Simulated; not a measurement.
Input file for the unnamed code:

Unnamed-code input:
```yaml
crystal:
  lattice:
    - [0.0, 2.9669585717, 2.9669585717]
    - [2.9669585717, 0.0, 2.9669585717]
    - [2.9669585717, 2.9669585717, 0.0]
  atoms:
    - { symbol: Ga, position: [0.75, 0.75, 0.75] }
    - { symbol: Ga, position: [0.25, 0.25, 0.25] }
    - { symbol: Pt, position: [0.0, 0.0, 0.0] }
kpoints:
  mp_grid: { grid: [12, 12, 12] }
hamiltonian:
  xc: r2scan
  pseudopotentials: { kind: paw }
scf:
  occupations: { method: gaussian, width: 0.1 }
relax:
  f_tol: 0.01
  max_steps: 60
  cell: { stress_tol: 0.015 }
output: { eigenvalues: true }
```

Output (shortened):

```
Relaxation: its limit of steps is 60 (relax.max_steps)
Pseudopotentials: kind: paw
Pseudopotential: Ga, paw, valence charge 13
Pseudopotential: Pt, paw, valence charge 18
Functional definition: r2SCAN
Crystal: 3 atoms, lattice volume = 52.235 Å³
Basis set: ecut = 500 eV, 1363 PW (Γ), exchange–correlation on 128×128×128 points (64 copies of the dense FFT grid, shifted against one another)
Bands: 27, of which v1, the nominal top of the filled ones, is band 22 counted from 1 (21 counted from 0)
Symmetry: 48 space group operations
Space group: Fm-3m (ITA 225), of the structure as read, at distance tolerance 3.7e-5 Å
k-points: 72 of 1728
PAW frozen core: Ga, regenerated for the run's functional
PAW frozen core: Pt, regenerated for the run's functional
Initial wavefunctions: pseudopotential atomic-orbital guess
Eigensolver: davidson
Functional: x = r2scan, c = r2scan; τ floored in thin density (d = 2e-4 eV/Å³)
all-band conjugate gradients solve this SCF's bands
SCF 1 converged in 8 iterations: F = -20119.217069 eV  dr2 = 3.33e-8
relax step   1: F+E_penalty+E_count = -20119.21706920 eV  Δ(F+E_penalty+E_count) = +0.000e0 eV  max|allowed force component| = 1.311e-17 eV/Å  Δτ_max = 0.0000 Å  P = -0.044 GPa  Ω = 52.235 Å³  (8 SCF iters, dr2 threshold 1.00e-7 eV, accepted)
density extrapolation: transplant  |δρ|_rms = 5.519e-2 e/Å³  SAD shift = 7.679e-4 e/Å³
Crystal: 3 atoms, lattice volume = 52.212 Å³
Initial density: handed on by an earlier stage of this run
Initial wavefunctions: those handed on with the density
SCF 2 converged in 5 iterations: F = -20119.217082 eV  dr2 = 1.83e-9
relax step   2: F+E_penalty+E_count = -20119.21708172 eV  Δ(F+E_penalty+E_count) = -1.252e-5 eV  max|allowed force component| = 7.093e-17 eV/Å  Δτ_max = 0.0000 Å  P = +0.016 GPa  Ω = 52.212 Å³  energy of the carried Pulay correction = +1.049e-5 eV  (5 SCF …
density extrapolation: transplant  |δρ|_rms = 5.520e-2 e/Å³  SAD shift = 2.053e-4 e/Å³
Crystal: 3 atoms, lattice volume = 52.218 Å³
SCF 3 converged in 4 iterations: F = -20119.217079 eV  dr2 = 2.60e-10
relax step   3: F+E_penalty+E_count = -20119.21707922 eV  Δ(F+E_penalty+E_count) = +2.492e-6 eV  max|allowed force component| = 1.234e-16 eV/Å  Δτ_max = 0.0000 Å  P = +0.000 GPa  Ω = 52.218 Å³  energy of the carried Pulay correction = +7.687e-6 eV  (4 SCF …
Crystal: 3 atoms, lattice volume = 52.218 Å³
Initial wavefunctions: pseudopotential atomic-orbital guess (no wavefunctions were taken with the density)
SCF 4 converged in 4 iterations: F = -20119.217076 eV  dr2 = 1.59e-12
relax step   4: F+E_penalty+E_count = -20119.21707589 eV  Δ(F+E_penalty+E_count) = +3.336e-6 eV  max|allowed force component| = 6.785e-17 eV/Å  Δτ_max = 0.0000 Å  P =  0.000 GPa  Ω = 52.218 Å³  stress off target by 5.30e-5 GPa  SCF on the basis re-selected at …
SCF converged after 4 iterations
Stability not checked: this state was not tested for a lower state beside it, because too few of the mixer's solves of this state at the end of the SCF gave a …
Free energy (F): -20119.217076 eV
Harris-Foulkes:  -20119.217076 eV  (|F-HF|=0.00e0)
Internal energy: -20119.212288 eV  (E = F + TS)
E sigma→0 (E₀):  -20119.214682 eV
Entropy (-TS):   -0.004788 eV (-1.596 meV/atom)
Fermi energy:    13.525064 eV
--- Per-component energies (eV) ---
  E_band       = -315.395873
  E_kinetic    = 870.452785
  E_local      = -5614.930622  (includes V_loc(G=0)·N_el)
  E_nonlocal   = 1055.039415
  E_hartree    = 2477.833801
  E_xc         = -376.036410
  E_vxc        = -459.332336  (∫ρ·V_xc dr)
  E_paw        = -13489.151321  (= ΣΔE_a)
  E_vpaw       = -1150.878217  (= ΣTr[D̂ρ^β])
  E_aug_tail   = 0.000077  (compensation charges beyond the density's cutoff)
  E_vtau       = 28.585415  (kinetic-family band-sum trace: ∫τ·v_τ [+ j·A + Jᵃ·Aᵃ] dr)
  E_ewald      = -5040.882378
  E_core_change = -1.537634  (= ΣΔE_core)
  E_smearing   = -0.004788  (= −TS)
  E_closure    =  0.000000  (closes the sum)
  Σ components = -20119.217076   (vs F -20119.217076, Δ=0.00e0)
--- Forces (eV/Å), atoms counted from 1 ---
  atom   1  Ga     0.00000000     0.00000000     0.00000000
  atom   2  Ga     0.00000000     0.00000000     0.00000000
  atom   3  Pt     0.00000000     0.00000000     0.00000000
  max |Σ_I F_I| component: 1.85e-17 eV/Å
--- Stress (GPa, compression-positive) ---
       -0.000053       0.000000       0.000000
        0.000000      -0.000053       0.000000
        0.000000       0.000000      -0.000053
  P = ⅓ Tr σ = -0.0001 GPa (-0.001 kbar)
  The stress holds the Pulay correction. Without it, at fixed plane waves, as pw.x and ABINIT print it: P = -0.0724 GPa
  The stress includes an estimate of the error left by incomplete SCF convergence (largest component 0.0000 GPa).
--- Band table (eV; the first three rows and the last of 72) ---
  k-point 0: bands = ["-87.3686", "-41.0056", "-41.0056", "-41.0056", "-2.0849", "-2.0849", "-1.9752", "-1.9752", "-1.9752", "-1.8027", "-1.8027", "-1.8027", "-1.6644", "-1.6644", "1.9619", "8.2306", "8.2306", "8.2306", "9.9794", "9.9794", "13.9203", …
  k-point 1: bands = ["-87.3686", "-41.0058", "-41.0057", "-41.0057", "-2.0776", "-2.0776", "-1.9774", "-1.9723", "-1.9723", "-1.8054", "-1.8054", "-1.8025", "-1.6719", "-1.6719", "2.0644", "8.0993", "8.2739", "8.2739", "9.9594", "9.9594", "14.0557", …
  k-point 2: bands = ["-87.3686", "-41.0064", "-41.0057", "-41.0057", "-2.0563", "-2.0563", "-1.9806", "-1.9638", "-1.9638", "-1.8134", "-1.8134", "-1.8051", "-1.6938", "-1.6938", "2.3675", "7.7667", "8.3901", "8.3901", "9.9167", "9.9167", "13.9754", …
  k-point 71: bands = ["-87.3686", "-41.0077", "-41.0077", "-41.0068", "-1.9862", "-1.9862", "-1.9854", "-1.9389", "-1.8791", "-1.8791", "-1.8620", "-1.8139", "-1.7756", "-1.7756", "6.4380", "6.4380", "7.8631", "8.2964", "9.8158", "10.2857", "10.5250", …
  band table: 27 of 27 bands, residual norms ≤ 1.0e-3 eV
--- Relaxed structure (3 steps of the walk, 3 accepted, 1 SCFs on fresh bases) ---
  F+E_penalty+E_count = -20119.21707589 eV   max|allowed force component| = 6.785e-17 eV/Å   (the final SCF, on the basis selected at the relaxed cell)
to start a new deck from the relaxed geometry:
  cell:  # Å, volume = 52.2183 Å³
    - [0.0, 2.966636475645928, 2.966636475645928]
    - [2.966636475645928, 0.0, 2.966636475645928]
    - [2.966636475645928, 2.966636475645928, 0.0]
  atoms:
    - { symbol: Ga, position: [0.7499999999999999, 0.7499999999999999, 0.7499999999999999] }
    - { symbol: Ga, position: [0.25, 0.25, 0.25] }
    - { symbol: Pt, position: [0.0, 0.0, 0.0] }
```

Cost: about 50 core-seconds (a rough figure) on shared cores.

The first step of the workflow began from a Materials Project structure, measured or hypothetical; the Crystallography Open Database files this formula in space group No. 225, but the cells were not matched. Its standing as an ambient phase is unchecked. The cell was relaxed with r²SCAN under the symmetry of its start; whether a distortion lowers the energy is not shown. No spin polarisation was allowed. Spin–orbit coupling is left out wherever it is not named.

Potentials: the later of the program's two PAW sets.

The unnamed code is a plane-wave DFT program.
